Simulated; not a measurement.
hypothetical GaN (CsCl type), conventional cell a = b = c = 2.742 Å, α = β = γ = 90.00°. The calculation uses the primitive cell of 2 atoms, to which meshes and values per cell refer.

Equation-of-state scan: isotropic scaling of the cell above, V₀ being its volume. Symmetry pins the atoms to their sites.

The numbers are results of PBE (plane waves to 420 eV, PAW, scalar-relativistic), not measurements. k mesh 17×17×17 (Γ-centred), Fermi-Dirac smearing 0.05 eV. E stands for the smeared free energy. GaN was placed on the CsCl prototype; in this space group it isn't among the measured cells at hand, so it is a hypothetical phase, unless it forms under other conditions; the measured ambient cells at hand have space group No. 186 or 216. GaN was relaxed with its symmetry unable to fall. The zero of ΔE is the relaxed starting cell. The last digit holds for this mesh only.

| V (Å³/atom) | ΔE (meV/atom) |
|---|---|
| 8.663 | 167.7 |
| 8.993 | 100.1 |
| 9.323 | 52.7 |
| 9.653 | 22.0 |
| 9.983 | 5.2 |
| 10.313 | 0.0 |
| 10.643 | 4.6 |
| 10.974 | 17.5 |
| 11.304 | 37.1 |
| 11.634 | 62.3 |
| 11.964 | 92.0 |

Problem. What is the fitted pressure derivative B₀′?

Solution. 4.6.

Problem. What bulk modulus B₀ follows from a third-order Birch-Murnaghan fit?

Solution. 147 GPa. Check by three points about V = 10.313 Å³/atom, step 0.660: d²E/dV² ≈ (22 − 2·0 + 17) meV / 0.660² = 0.0895 eV/Å⁶, and V·d²E/dV² × 160.2 = 148 GPa.

(A scan under strain: stresses follow from slopes of the energy per volume, elastic moduli from its curvatures.)
